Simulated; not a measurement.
Input:

BN in space group P6_3/mmc (No. 194; B on 2c, N on 2d), a = b = 2.5064 Å, c = 6.6171 Å, α = β = 90.00°, γ = 120.00°.

This is the PBE+D3(BJ)-relaxed structure.

Q: All from PBE+D3(BJ) in a plane-wave PAW code, unless another level is named. Give the HSE06 gap on the PBE+D3(BJ) cell.

A: 5.53 eV.

Q: Give the formation energy from the elements (no fitted shifts).

A: -1.25 eV/atom.

Q: And the band gap?

A: 4.23 eV (indirect).

Q: Next, the valence-band maximum?

A: on the K–Γ line, 9 % of the way from K.

The PBE+D3(BJ) relaxation kept the symmetry of its start; phonons on a q-mesh show no instability. The references are the lowest solids computed at this level, not always the standard phases (solids in place of the gases).

Potentials: the later of the program's two PAW sets.
